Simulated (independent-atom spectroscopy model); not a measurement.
## X-ray reflectivity of CaF₂ / NiO / Al₂O₃ / Si

Model calculation of the specular X-ray reflectivity by Parratt recursion with Névot-Croce roughness and Henke factors; no beam divergence or background; θ is the grazing angle of incidence, not 2θ. Photon energy 10000 eV; layers from the top.

```
layer  density (g/cm³)  thickness (nm)  roughness of its top (nm)
 CaF₂             3.04            1.66                       0.55
  NiO             6.49            51.5                       0.47
Al₂O₃             3.72            4.96                       0.98
   Si             2.33       substrate                       0.89
```

```tsv
θ (°)	log₁₀ R
0.06	-0.01
0.07	-0.01
0.08	-0.02
0.09	-0.02
0.1	-0.02
0.11	-0.02
0.12	-0.03
0.13	-0.03
0.14	-0.03
0.15	-0.04
0.16	-0.04
0.17	-0.04
0.18	-0.05
0.19	-0.05
0.2	-0.06
0.21	-0.06
0.22	-0.07
0.23	-0.08
0.24	-0.09
0.25	-0.11
0.26	-0.13
0.27	-0.17
0.28	-0.23
0.29	-0.35
0.3	-0.52
0.31	-0.69
0.32	-0.87
0.33	-0.92
0.34	-1.04
0.35	-1.23
0.36	-1.29
0.37	-1.29
0.38	-1.38
0.39	-1.55
0.4	-1.67
0.41	-1.66
0.42	-1.65
0.43	-1.73
0.44	-1.90
0.45	-2.04
0.46	-2.02
0.47	-1.96
0.48	-1.99
0.49	-2.13
0.5	-2.35
0.51	-2.42
0.52	-2.30
0.53	-2.22
0.54	-2.29
0.55	-2.52
```

The reflectivity stays below one half from 0.29° on. Away from its ends the grid shows 2 minima deeper than 0.02 in log₁₀ R, and log₁₀ R is -2.5 at 0.55°.
